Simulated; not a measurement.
Relaxed-ion elastic tensor of SiO₂ in space group P3_121 (No. 152; Si on 3a, O on 6c) in GPa (Voigt order), plane-wave PAW PBEsol; density 2.59 g/cm³, 12.83 Å³ per atom.

```tsv
	1	2	3	4	5	6
1	75.7	4.7	8.4	-17.6	0.0	0.0
2	4.7	75.7	8.4	17.6	0.0	0.0
3	8.4	8.4	93.0	0.0	0.0	0.0
4	-17.6	17.6	0.0	53.3	0.0	0.0
5	0.0	0.0	0.0	0.0	53.3	-17.6
6	0.0	0.0	0.0	0.0	-17.6	35.5
```

**Question.** Is the crystal mechanically stable?

**Answer.** Yes: the smallest eigenvalue of C is 24.7 GPa.

**Question.** Work out the Voigt, Reuss and Hill averages.

**Answer.** K_V = 31.9, K_R = 31.5, K_H = 31.7; G_V = 43.3, G_R = 36.1, G_H = 39.7 GPa.

**Question.** Give Young's modulus, Poisson's ratio, Pugh's ratio and the universal anisotropy index.

**Answer.** E = 9KG/(3K + G) = 84.0 GPa; ν = 0.06; K/G = 0.80 (brittle by the Pugh limit of 1.75); A_U = 5G_V/G_R + K_V/K_R − 6 = 1.00.

**Question.** Estimate the sound speeds and the Debye temperature.

**Answer.** v_l = √((K + 4G/3)/ρ) = 5710 m/s, v_t = √(G/ρ) = 3910 m/s, mean 4260 m/s; Θ = (h/k)(3n/4πV)^(1/3) v_m = 542 K.

**Question.** How much does each axis shrink under pressure?

**Answer.** Linear compressibilities β_i = Σ_j S_ij (j = 1 to 3): x 12, y 12, z 8.7 per TPa.

The cell was relaxed with PBEsol under the symmetry of its start.

Potentials: the earlier of the program's two PAW sets. The files were generated under PBE; for other functionals the program regenerates the frozen cores, and for LDA and PBEsol the local potential too.
